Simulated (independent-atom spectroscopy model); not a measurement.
**Electron-excited X-ray lines of Li₃Nb₄NiO₁₂**

Material: Li₃Nb₄NiO₁₂, density 4.755 g/cm³ (from a DFT-relaxed cell). Calculated thin-foil intensities (RBEB ionisation, xraylib yields and rates) for an ideal detector. Only a fixed set of main lines is modelled (Kα, Kβ; from Sc Lℓ, Lη, Lα, Lβ1-4,6,15, Lγ1-3; from Gd Mα and Mβ, which are rough), and Siegbahn partners within 80 eV are merged at their weighted mean. Lines under 0.5 % are left out.

Input settings:

```yaml
task: "edx"
elements: ["Li", "Nb", "Ni", "O"]
counts: [3, 4, 1, 12]
density: 4.755   # g/cm^3
beam_energy: 200.0   # keV
range_end: 10   # keV
```

Conditions: 200 keV beam, spectrum up to 10 keV.

```
energy (keV)  assignment  relative intensity
       0.525     O Kα1,2               100.0
       0.743       Ni Lℓ                 1.1
       0.851    Ni Lα1,2                14.8
       0.868      Ni Lβ1                 4.1
       0.940    Ni Lβ3,4                0.79
       1.902       Nb Lℓ                 2.7
       1.996       Nb Lη                0.79
       2.166    Nb Lα1,2                70.6
       2.257      Nb Lβ1                25.4
       2.329    Nb Lβ3,4                 5.8
       2.367   Nb Lβ2,15                 1.7
       2.462      Nb Lγ1                0.63
       2.664    Nb Lγ2,3                0.86
       7.472    Ni Kα1,2                15.8
       8.265    Ni Kβ1,3                 2.1
```

Q: How do the shares of the listed intensity compare with the atomic fractions?

A: Nb: 43.9 % of the intensity, 20.0 % of the atoms; O: 40.5 % of the intensity, 60.0 % of the atoms; Ni: 15.7 % of the intensity, 5.0 % of the atoms. Ionisation cross sections and fluorescence yields differ from line to line. No peak is listed for Li (not excited, outside the range or under the cut).
